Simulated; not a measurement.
According to DFT-PBEsol with PAW potentials, K$_{2}$PdBr$_{4}$ in the tetragonal phase (P4/mmm; K on 2e, Pd on 1a, Br on 4j) relaxes to a = 7.343 Å, c = 4.293 Å. Pd has 4 nearest neighbours from 2.43 Å (square planar). Against the elements it lies at -1.16 eV/atom, with no fitted shifts.

It is gapped at this level: 1.18 eV (indirect). The valence maximum lies at X and the conduction minimum at M. HSE06 on the same cell gives 2.61 eV. Gap from PBEsol with spin–orbit coupling: 1.09 eV. Electrons at the band edge weigh 0.52, 0.52, 5.4 mₑ (principal values). The hole mass is 1.8, 3.8, 9.3 mₑ (principal values).

An equation-of-state fit gives a bulk modulus of 122 kbar. The relaxed-ion elastic constants in GPa are C11 = 27.0, C12 = 4.7, C13 = 6.4, C33 = 20.3, C44 = 6.0, C66 = 5.2. The elastic constants imply a Debye temperature near 143 K. Perturbation theory gives ε∞ = 3.47 (xx = yy), 2.63 (zz). Born charges are K +1.18, Pd +0.43, Br -0.70 e. Bader charges are K +0.83, Pd +0.34, Br -0.50 e.

The first step of the workflow began from a Materials Project structure, measured or hypothetical; the Crystallography Open Database files this formula in space group No. 123, but the cells were not matched. Whether it is the stable phase at ambient conditions was not checked. The PBEsol relaxation kept the symmetry of its start; whether a distortion lowers the energy is not shown. No spin polarisation was allowed. The references are the lowest solids computed at this level, not always the standard phases. Spin–orbit coupling is left out wherever it is not named.

Potentials: the later of the program's two PAW sets.
